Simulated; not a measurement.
SiC (wurtzite, P6_3mc) at seven volumes, LDA (plane waves, PAW), shape and atoms relaxed at each. One row is withheld.

```json
[
 {"V (Å³/atom)": "9.232", "P (GPa)": "26.10"},
 {"V (Å³/atom)": "9.536", "P (GPa)": "16.10"},
 {"V (Å³/atom)": "9.840", "P (GPa)": "7.47"},
 {"V (Å³/atom)": "10.145", "P (GPa)": "0.01"},
 {"V (Å³/atom)": "10.449", "P (GPa)": "?"},
 {"V (Å³/atom)": "10.753", "P (GPa)": "-11.99"},
 {"V (Å³/atom)": "11.058", "P (GPa)": "-16.79"}
]
```

Fit the shown pressures and predict the withheld one.

P = (3/2)B₀(x^(7/2) − x^(5/2))[1 + (3/4)(B′ − 4)(x − 1)] with x = (V₀/V)^(2/3). Least squares on the six rows gives V₀ = 10.145 Å³/atom, B₀ = 230 GPa, B′ = 3.88. At V = 10.449, x = 0.9805 and P = -6.41 GPa. The run itself gave -6.43 GPa.

The LDA relaxation kept the symmetry of its start; phonons on a q-mesh show no instability.

Potentials: the earlier of the program's two PAW sets. The files were generated under PBE; for other functionals the program regenerates the frozen cores, and for LDA and PBEsol the local potential too.
